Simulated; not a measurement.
The pattern below was simulated from one relaxed polymorph of As. Calculation: PBE-D3(BJ) (plane waves to 420 eV, PAW, scalar-relativistic).

Simulated powder pattern, Cu Kα1, λ = 1.54056 Å (kinematic, ideal powder, no thermal factors, no anomalous dispersion; the 22 strongest lines at most, above 1 %, up to 2θ = 90°):

```json
[
 {"2θ (°)": "10.57", "d (Å)": "8.360", "I/Imax (%)": "36"},
 {"2θ (°)": "21.24", "d (Å)": "4.180", "I/Imax (%)": "40"},
 {"2θ (°)": "28.05", "d (Å)": "3.178", "I/Imax (%)": "17"},
 {"2θ (°)": "30.05", "d (Å)": "2.971", "I/Imax (%)": "87"},
 {"2θ (°)": "35.45", "d (Å)": "2.530", "I/Imax (%)": "100"},
 {"2θ (°)": "43.14", "d (Å)": "2.095", "I/Imax (%)": "63"},
 {"2θ (°)": "49.64", "d (Å)": "1.835", "I/Imax (%)": "54"},
 {"2θ (°)": "50.90", "d (Å)": "1.792", "I/Imax (%)": "4.1"},
 {"2θ (°)": "52.35", "d (Å)": "1.746", "I/Imax (%)": "22"},
 {"2θ (°)": "54.57", "d (Å)": "1.680", "I/Imax (%)": "18"},
 {"2θ (°)": "54.86", "d (Å)": "1.672", "I/Imax (%)": "7.6"},
 {"2θ (°)": "59.13", "d (Å)": "1.561", "I/Imax (%)": "12"},
 {"2θ (°)": "62.47", "d (Å)": "1.485", "I/Imax (%)": "19"},
 {"2θ (°)": "62.74", "d (Å)": "1.480", "I/Imax (%)": "14"},
 {"2θ (°)": "67.83", "d (Å)": "1.380", "I/Imax (%)": "16"},
 {"2θ (°)": "74.26", "d (Å)": "1.276", "I/Imax (%)": "5.6"},
 {"2θ (°)": "75.02", "d (Å)": "1.265", "I/Imax (%)": "7.4"},
 {"2θ (°)": "77.11", "d (Å)": "1.236", "I/Imax (%)": "16"},
 {"2θ (°)": "80.75", "d (Å)": "1.189", "I/Imax (%)": "10"},
 {"2θ (°)": "83.70", "d (Å)": "1.155", "I/Imax (%)": "17"},
 {"2θ (°)": "83.93", "d (Å)": "1.152", "I/Imax (%)": "6.2"},
 {"2θ (°)": "88.57", "d (Å)": "1.103", "I/Imax (%)": "16"}
]
```

Task: Which polymorph is it?
(A) P6₃mc (No. 186), hP4; a = b = 3.6323 Å, c = 7.9525 Å, α = β = 90.00°, γ = 120.00°
(B) P-3m1 (No. 164), hP4; a = b = 3.670 Å, c = 8.360 Å, α = β = 90.00°, γ = 120.00°
(C) P6₃/mmc (No. 194), hP4; a = b = 3.569 Å, c = 10.419 Å, α = β = 90.00°, γ = 120.00°
(D) R-3m, hexagonal axes (No. 166), hR2; a = 3.783 Å, b = 3.783 Å, c = 10.109 Å, α = 90.00°, β = 90.00°, γ = 120.00°

Result: B, P-3m1 (No. 164), hP4; a = b = 3.670 Å, c = 8.360 Å, α = β = 90.00°, γ = 120.00°. Strongest lines: 30.05° (1 0 -1 1)+(0 1 -1 1), 35.45° (1 0 -1 2)+(0 1 -1 2), 43.14° (0 1 -1 3)+(1 0 -1 3), 49.64° (1 1 -2 0). It lies 0.08 eV/atom above R-3m, hR2, the lowest among the structures calculated here.

Each run could gain symmetry but not lose that of its start, so entries can be saddle points. From databases, or of a type measured for this composition: R-3m, hR2; the others are generated cells (placed on structure types, drawn at random, substituted or restacked) that were not matched to a known phase here.

No spin polarisation in the result.
